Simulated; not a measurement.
## SbO$_{2}$F: distorted cells

All numbers below come from DFT PBEsol, scalar-relativistic, plane waves, PAW.

Cutoff 420 eV; k points 8×8×6 on the computed 8-atom cell (Γ-centred); Gaussian smearing, width 0.02 eV; no spin polarisation.

Reference cell:

```
CELL_PARAMETERS angstrom
4.29637 -2.57250 0.00000
4.29637 2.57250 0.00000
-3.09038 0.00000 4.50236
ATOMIC_POSITIONS crystal
Sb 0.81022 0.24877 0.84925
Sb 0.24877 0.81022 0.34925
O 0.40553 0.17312 0.58629
O 0.04042 0.88165 0.59968
O 0.17312 0.40553 0.08629
O 0.88165 0.04042 0.09968
F 0.65499 0.54286 0.60112
F 0.54286 0.65499 0.10112
```

Each variant moves atoms of this cell by the vectors given, if any (Å), and then applies a symmetric strain (tensor components, Cartesian axes). The reference cell isn't relaxed at this level. Energies are per atom at zero smearing, counted from the reference cell. Pressure is positive in compression.

1. strain (xx yy zz yz xz xy, %) 2.91 5.57 5.08 0.00 -4.00 0.00; moves: Sb1 (-0.082, 0.022, 0.065); Sb2 (-0.082, -0.022, 0.065); O3 (0.080, 0.028, -0.024); O4 (0.017, -0.132, -0.052); O5 (0.080, -0.028, -0.024); O6 (0.017, 0.132, -0.052); F7 (-0.015, -0.004, 0.010); F8 (-0.015, 0.004, 0.010)
2. no strain; moves: O5 (-0.010, -0.077, -0.046)
3. strain (xx yy zz yz xz xy, %) 4.43 -4.96 -4.18 0.00 -0.63 0.00; moves: Sb1 (0.107, 0.145, 0.044); Sb2 (0.107, -0.145, 0.044); O3 (-0.146, -0.270, -0.148); O4 (-0.128, 0.149, -0.025); O5 (-0.146, 0.270, -0.148); O6 (-0.128, -0.149, -0.025); F7 (0.167, 0.125, 0.129); F8 (0.167, -0.125, 0.129)
4. strain (xx yy zz yz xz xy, %) -4.37 -2.75 -3.74 0.00 1.00 0.00; moves: Sb1 (0.008, -0.034, -0.009); Sb2 (0.008, 0.034, -0.009); O3 (0.015, 0.155, 0.057); O4 (0.013, 0.053, -0.188); O5 (0.015, -0.155, 0.057); O6 (0.013, -0.053, -0.188); F7 (-0.036, 0.046, 0.139); F8 (-0.036, -0.046, 0.139)
5. strain (xx yy zz yz xz xy, %) -2.55 3.77 -7.92 0.00 0.35 0.00; moves: Sb1 (0.033, -0.006, -0.043); Sb2 (0.033, 0.006, -0.043); O3 (-0.188, -0.108, 0.017); O4 (0.049, 0.075, 0.087); O5 (-0.188, 0.108, 0.017); O6 (0.049, -0.075, 0.087); F7 (0.107, -0.094, -0.062); F8 (0.107, 0.094, -0.062)

The reference cell has pressure 3.20 GPa, largest force 0.191 eV/Å and gap 1.63 eV.

```csv
variant,ΔE (meV/atom),P (GPa),largest force (eV/Å),gap on mesh (eV),space group
1,182.2,-9.01,2.86,0.93,Cc
2,4.9,2.39,1.32,1.58,P1
3,998.6,45.74,18.99,0.89,Cc
4,216.0,29.17,5.97,1.90,Cc
5,361.3,32.56,10.10,2.07,Cc
```

Spin-orbit coupling is left out, which matters for the bands of heavy elements. Some atoms are far too close here, so the PAW spheres overlap strongly and the numbers are rough.

Cost: 6 timed runs behind this (PBEsol single point; inputs of 8 atoms) took 40 to 67 s of wall time each (median 52 s), on one thread (processor not recorded). Launch command: `dft run input.yaml --threads 1 --pin off --max-ram 2560MiB --backend cpu --events-out ev --progress --plain --runs-dir out`. The program was a development build.
